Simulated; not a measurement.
ZrS₂:
```
CELL_PARAMETERS angstrom
      3.69146     0.00000     0.00000
     -1.84573     3.19690     0.00000
      0.00000     0.00000     6.09850
ATOMIC_POSITIONS crystal
  Zr 0.00000 0.00000 0.00000
  S  0.66667 0.33333 0.76443
  S  0.33333 0.66667 0.23557
```

Relaxed with r²SCAN. Special points in fractions of this cell's reciprocal vectors: Γ (0.000, 0.000, 0.000); M (0.500, 0.000, 0.000); K (0.333, 0.333, 0.000); A (0.000, 0.000, 0.500); L (0.500, 0.000, 0.500); H (0.333, 0.333, 0.500).

**Question.** List the band energies nearest the valence-band maximum at these points for plane-wave PAW r²SCAN.

**Answer.** In eV from the valence-band maximum; about four levels below and three above (degenerate sets whole), none deeper than 8.9 eV; points with the same levels are listed once.

| k | below | above |
|---|---|---|
| Γ | -2.86 -2.86 -0.09 -0.09 -0.07 | 1.93 1.93 2.83 |
| M | -2.53 -2.35 -1.64 -1.19 | 1.53 3.63 3.92 |
| K | -3.32 -3.32 -1.99 -1.99 -1.46 | 2.57 3.56 3.56 |
| A | -2.84 -2.84 -1.55 -0.17 -0.17 | 1.90 1.90 3.18 |
| L | -2.64 -2.23 -1.01 -0.82 | 1.37 3.62 3.92 |
| H | -3.08 -1.85 -1.78 -1.78 | 2.67 3.33 3.33 |

Space group P-3m1 (CdI2 type). Symmetry was held in the r²SCAN relaxation. The run is not spin-polarised. A crystal of weakly bound layers computed without a dispersion correction: the cell and the soft elastic constants depend strongly on that. Spin–orbit coupling is left out wherever it is not named.

Potentials: the earlier of the program's two PAW sets.
